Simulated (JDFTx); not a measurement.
Hg(1 0 -1 0) slab cut from bulk Hg (space group P6/mmm, indices of the conventional cell, lattice of the Materials Project entry mp-10861, not re-optimised): 5 atoms in 5 planes, a 1x1 cell of 17.41 Å² (|a| = 3.185, |b| = 5.467 Å), 6.4 Å between the outermost planes, cell height 22.3 Å, 6×4×1 k mesh, Fermi smearing 0.01 Ha, no spin polarisation. Mercury is a liquid at ambient conditions; this is a crystal of it.

Profiles through the double layer of this slab, charged, in CANDLE, water, 1 M NaCl; PBE, GBRV ultrasoft potentials, plane waves to 20/100 Ha, a modified build of JDFTx. z is the height above the outermost atoms, φ the plane-averaged electrostatic potential energy of an electron (zero in the bulk liquid), ρ_b the bound charge of solvent and ions, s the cavity shape function (0 in the solid, 1 in the liquid).

```tsv
z (Å)	n (e/Å³)	s	φ (eV)	ρ_b (10⁻³ e/Å³)
1.00	0.0797	0.01	-1.192	-2.86
1.46	0.0183	0.05	-0.549	-4.46
1.93	0.0042	0.16	-0.126	-4.47
2.39	0.0010	0.39	-0.053	-0.45
2.86	0.0002	0.65	-0.040	0.09
3.32	0.0001	0.87	-0.033	0.01
3.78	0.0000	0.98	-0.028	-0.01
4.25	0.0000	1.00	-0.024	-0.01
4.71	0.0000	1.00	-0.020	-0.01
5.18	0.0000	1.00	-0.018	-0.01
5.64	0.0000	1.00	-0.015	-0.01
6.11	0.0000	1.00	-0.013	-0.01
6.57	0.0000	1.00	-0.011	-0.01
7.04	0.0000	1.00	-0.009	-0.01
7.50	0.0000	1.00	-0.008	0.00
```

### Question
Is the electrode positively or negatively charged, and roughly by how much?

### Answer
Positively: σ = 10.0 μC/cm² per face. The liquid's bound charge is of the opposite sign overall, and far from the surface φ decays with the screening length (3.0 Å).
